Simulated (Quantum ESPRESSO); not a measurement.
pw.x input (Quantum ESPRESSO 7.5; PBE, PseudoDojo stringent norm-conserving files, scalar-relativistic):

```
&CONTROL
  calculation = 'scf'
  pseudo_dir = './pseudo'
  outdir = './out'
  tprnfor = .true.
  tstress = .true.
/
&SYSTEM
  ibrav = 0
  nat = 3
  ntyp = 2
  ecutwfc = 106.6
  ecutrho = 426.4
  occupations = 'smearing'
  smearing = 'fd'
  degauss = 0.002
  nbnd = 37
  assume_isolated = '2D'
/
&ELECTRONS
  conv_thr = 3e-10
/
ATOMIC_SPECIES
Mo 95.9500 Mo.upf
Te 127.6000 Te.upf
CELL_PARAMETERS angstrom
  3.491928075065   0.000000000000   0.000000000000
 -1.745964037533   3.024098421195   0.000000000000
  0.000000000000   0.000000000000  16.600000000000
ATOMIC_POSITIONS crystal
Mo   0.000000000000   0.000000000000   0.000000000000
Te   0.666666666667   0.333333333333   0.108548873700
Te   0.666666666667   0.333333333333  -0.108548873700
K_POINTS automatic
12 12 1 0 0 0
```

End of the output:

```
     total energy              =   -1262.60807960 Ry
     estimated scf accuracy    <       0.00000016 Ry
     total energy              =   -1262.60807961 Ry
     estimated scf accuracy    <       0.00000001 Ry
     total energy              =   -1262.60807962 Ry
     estimated scf accuracy    <          9.2E-10 Ry
[...]
     the Fermi energy is    -4.1961 ev
!    total energy              =   -1262.60807962 Ry
     estimated scf accuracy    <          5.6E-11 Ry
     smearing contrib. (-TS)   =      -0.00000000 Ry
     internal energy E=F+TS    =   -1262.60807962 Ry
     The total energy is F=E-TS. E is the sum of the following terms:
     one-electron contribution =   -6243.23211304 Ry
     hartree contribution      =    3066.58856408 Ry
     xc contribution           =    -165.42434463 Ry
     ewald contribution        =    2079.45981398 Ry
     convergence has been achieved in  12 iterations
     Forces acting on atoms (cartesian axes, Ry/au):
     atom    1 type  1   force =     0.00000000    0.00000000    0.00000000
     atom    2 type  2   force =     0.00000000    0.00000000    0.01554644
     atom    3 type  2   force =     0.00000000    0.00000000   -0.01554644
     Total force =     0.021986     Total SCF correction =     0.000187
```
In a gapped system the printed Fermi energy is only some level inside the gap.

Spin-orbit coupling is not included.

Geometry relaxed with PBEsol.
